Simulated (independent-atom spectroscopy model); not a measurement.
# Neutron scattering length density of NaMgH₄SO₆F

Material: NaMgH₄SO₆F, density 2.346 g/cm³ (from a DFT-relaxed cell). Computed from tabulated neutron scattering lengths and cross sections; absorption goes as the wavelength, and magnetic scattering is left out.

Wavelength 10 Å, hydrogen as the natural mixture.

```
Scattering length density                                : 2.66 × 10⁻⁶ Å⁻²
Critical q                                               : 0.0116 Å⁻¹
Absorption coefficient                                   : 0.0976 cm⁻¹
Incoherent coefficient                                   : 2.30 cm⁻¹
N × coherent cross section (no crystal structure)        : 0.304 cm⁻¹
1/e length, absorption and incoherent                    : 4.17 mm
X-ray scattering length density at Cu Kα (rₑNΣf₁, Henke) : 20.3 × 10⁻⁶ Å⁻²
```
